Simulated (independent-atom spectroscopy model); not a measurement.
# X-ray reflectivity of Rh / Pd / GaN / Si

Calculated: specular X-ray reflectivity by Parratt recursion with Névot-Croce roughness and Henke factors; no beam divergence or background; θ is the grazing angle of incidence, not 2θ. Photon energy 17479.3 eV; layers from the top.

```csv
layer,density (g/cm³),thickness (nm),roughness of its top (nm)
Rh,11.79,8.53,0.4
Pd,11.61,12.1,0.1
GaN,5.5,12.1,0.69
Si,2.33,substrate,0.3
```

(θ (°), log₁₀ R): (0.060, -0.01), (0.070, -0.01), (0.080, -0.01), (0.090, -0.01), (0.100, -0.01), (0.110, -0.01), (0.120, -0.01), (0.130, -0.01), (0.140, -0.02), (0.150, -0.02), (0.160, -0.02), (0.170, -0.03), (0.180, -0.03), (0.190, -0.04), (0.200, -0.07), (0.210, -0.12), (0.220, -0.34), (0.230, -1.24), (0.240, -0.86), (0.250, -0.72), (0.260, -0.88), (0.270, -1.26), (0.280, -1.67), (0.290, -1.75), (0.300, -1.73), (0.310, -1.65), (0.320, -1.54), (0.330, -1.51), (0.340, -1.63), (0.350, -1.98), (0.360, -2.72), (0.370, -2.50), (0.380, -2.01), (0.390, -1.85), (0.400, -1.89), (0.410, -2.09), (0.420, -2.38), (0.430, -2.59), (0.440, -2.60), (0.450, -2.63), (0.460, -2.74), (0.470, -2.76), (0.480, -2.60), (0.490, -2.45), (0.500, -2.42), (0.510, -2.56), (0.520, -2.92), (0.530, -3.57), (0.540, -3.40), (0.550, -2.94)

The reflectivity stays below one half from 0.22° on. Away from its ends the grid shows 5 minima deeper than 0.02 in log₁₀ R, and log₁₀ R is -2.9 at 0.55°.
